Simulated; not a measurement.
Data:

SrN2:
Space group I4/mmm (No. 139); a = b = 3.769 Å, c = 6.215 Å, α = β = γ = 90.00°

```csv
atom,site,symmetry,x,y,z
Sr,2a,4/mmm,0.0000,0.0000,0.0000
N,4e,4mm,0.0000,0.0000,0.3999
```
(The calculation used a cell of 3 atoms; values per cell refer to that cell.)

This is the PBEsol-relaxed structure.

All from PBEsol in a plane-wave PAW code, unless another level is named. Give the electronic character.

metallic (no gap).

Next, the formation energy from the elements (no fitted shifts)?

-0.62 eV/atom.

Give the density of states at the Fermi level.

0.47 states/eV per atom (mean over ±0.08 eV).

And the gap with spin–orbit coupling?

none (metallic).

The first step of the workflow began from a Materials Project structure, measured or hypothetical; the Crystallography Open Database copy checked does not list it. Whether it is the stable phase at ambient conditions was not checked. Symmetry was held in the PBEsol relaxation; its stability against distortions is not shown here. The references are the lowest solids computed at this level, not always the standard phases (solids in place of the gases). Scalar-relativistic: spin–orbit coupling is off unless named, which matters more the heavier the elements.

Potentials: the later of the program's two PAW sets.
